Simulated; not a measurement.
## Property card for two-dimensional Ta₂F₂N

Ta₂F₂N:
```
CELL_PARAMETERS angstrom
      2.87016     0.00000     0.00000
     -1.43508     2.48563     0.00000
      0.00000     0.00000    38.00000
ATOMIC_POSITIONS crystal
  F  0.33333 0.66667 0.42103
  Ta 0.66667 0.33333 0.46134
  N  0.00000 0.00000 0.50000
  Ta 0.33333 0.66667 0.53866
  F  0.66667 0.33333 0.57897
```
Free-standing layer in the xy plane with vacuum along z and no interaction between images.

Method: DFT-PBE with PAW potentials. Lattice and atoms are relaxed at this level; other levels are named.

### Structure

```json
{
  "In-plane lattice": "a = 2.870 Å",
  "distance_between_the_outermost_nuclei": "6.00 Å"
}
```

### Electronic structure

```json
{
 "electronic_character": "metallic",
 "work_function": "4.85 eV",
 "Gap with spin–orbit coupling": "none"
}
```

### Phonons

```json
{
  "highest_zone_centre_frequency": "17.72 THz",
  "Dynamical stability at Γ": "no clearly imaginary mode"
}
```

Space group P-3m1 (M2XT2 MXene (fcc sites)-type). The layer was typed in or built on a layer type; whether it exists free-standing was not checked. The PBE relaxation kept the symmetry of its start. The workflow began spin-polarised and lost its moments. As this level gives no gap, phonon frequencies hold no LO–TO term and depend on the k-mesh and smearing (Fermi–Dirac, 0.1 eV here). Spin–orbit coupling is left out wherever it is not named.

Potentials: the later of the program's two PAW sets.
